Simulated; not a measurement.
According to PBE (plane waves, PAW), InGaP2 in the trigonal phase (R3m; In on 3a, Ga on 3a, P on 3a, P on 3a) relaxes to a = 4.053 Å, c = 19.934 Å. In has 4 nearest neighbours from 2.53 Å (tetrahedral); Ga has 4 nearest neighbours from 2.38 Å (tetrahedral); P on 3a has 4 nearest neighbours from 2.38 Å (tetrahedral); P on 3a has 4 nearest neighbours from 2.45 Å (tetrahedral). Its formation energy from the elements is -0.30 eV/atom, with no fitted shifts.

It is gapped at this level: 0.53 eV (direct). The valence maximum lies at Γ and the conduction minimum at Γ. The screened hybrid HSE06 puts the gap at 1.32 eV. Gap from PBE with spin–orbit coupling: 0.50 eV. Electrons at the band edge weigh 0.057, 0.057, 0.083 mₑ (principal values).

An equation-of-state fit gives a bulk modulus of 65.5 GPa. The relaxed-ion elastic constants in GPa are C11 = 121, C12 = 38.9, C13 = 33.7, C14 = -10.7, C33 = 138, C44 = 34.4. The elastic constants imply a Debye temperature near 343 K. Without the LO–TO term the highest mode at Γ lies at 339 cm⁻¹. Bader charges are In +0.87, Ga +0.84, P -0.88 to -0.83 e.

The workflow started from a Materials Project entry (that database holds measured and hypothetical structures alike); the Crystallography Open Database copy checked does not list it. With In and Ga taken as one species the cell has the higher symmetry F-43m, so it may be an ordered model of a mixed-site phase. Whether it is the stable phase at ambient conditions was not checked. The PBE relaxation kept the symmetry of its start; of distortions, only those at the zone centre were tested. The references are the lowest solids computed at this level, not always the standard phases. Scalar-relativistic: spin–orbit coupling is off unless named, which matters more the heavier the elements.

Potentials: the later of the program's two PAW sets.
